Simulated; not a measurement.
### Question
TiAl3 in space group I4/mmm (No. 139; Al on 2b, Al on 4d, Ti on 2a) is relaxed with DFT-LDA with PAW potentials. What lattice parameters of the conventional cell result?

### Answer
a = 3.779 Å, c = 8.485 Å.

The LDA relaxation kept the symmetry of its start; of distortions, only those at the zone centre were tested. No spin polarisation was allowed. Axis ratios of metals converge slowly with the k-mesh, so a and c are less sure than the volume.

Potentials: the later of the program's two PAW sets.
